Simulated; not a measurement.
Input:

TiO₂:
```yaml
crystal:
  lattice:
    - [-1.88896, 1.88896, 4.79172]
    - [1.88896, -1.88896, 4.79172]
    - [1.88896, 1.88896, -4.79172]
  atoms:
    - { symbol: Ti, position: [0.50000, 0.50000, 0.00000] }
    - { symbol: Ti, position: [0.25000, 0.75000, 0.50000] }
    - { symbol: O, position: [0.29271, 0.29271, 0.00000] }
    - { symbol: O, position: [0.04271, 0.54271, 0.50000] }
    - { symbol: O, position: [0.45729, 0.95729, 0.50000] }
    - { symbol: O, position: [0.70729, 0.70729, 0.00000] }
```

This is the r²SCAN-relaxed structure.

### Question
All from DFT-r²SCAN with PAW potentials, unless another level is named. Give the Bader charges.

### Answer
Ti +2.37, O -1.19 e.

Space group I4_1/amd (anatase). Symmetry was held in the r²SCAN relaxation. The run is not spin-polarised.

Potentials: the later of the program's two PAW sets.
